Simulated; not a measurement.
Crystals of one space group, with the same sites and like axis ratios (I4/mmm), relaxed and computed with plane-wave PAW PBEsol.

```tsv
crystal	a (Å)	V (Å³/atom)	B₀ by P(V) fit (GPa)	ΔH_f (eV/atom)
TiRh3	3.826	13.81	253	-0.53
ZrRh3	3.935	15.02	230	-0.56
HfRh3	…	…	…	…
HfIr3	3.932	15.22	299	-0.60
```

Q: What belongs in the gaps?

A: 
- HfRh3, a (Å): 3.931
- HfRh3, V (Å³/atom): 14.90
- HfRh3, B₀ by P(V) fit (GPa): 238
- HfRh3, ΔH_f (eV/atom): -0.60

Constructed cells (a structure type filled with these elements, in neither database checked): TiRh3, I4/mmm (Rh on 2b, Rh on 4d, Ti on 2a); ZrRh3, I4/mmm (Rh on 2b, Rh on 4d, Zr on 2a); HfRh3, I4/mmm (Rh on 2b, Rh on 4d, Hf on 2a); HfIr3, I4/mmm (Ir on 2b, Ir on 4d, Hf on 2a). All cells were relaxed under the symmetry of their starts (and spin orders); stability against distortions was not tested throughout. Named crystals with no word on spin ran without spin polarisation. Scalar-relativistic: spin–orbit coupling is off unless named, which matters more the heavier the elements.

Potentials: the earlier of the program's two PAW sets. The files were generated under PBE; for other functionals the program regenerates the frozen cores, and for LDA and PBEsol the local potential too.

Formation energies count from the lowest solids of the elements computed at the same level, not from gases.
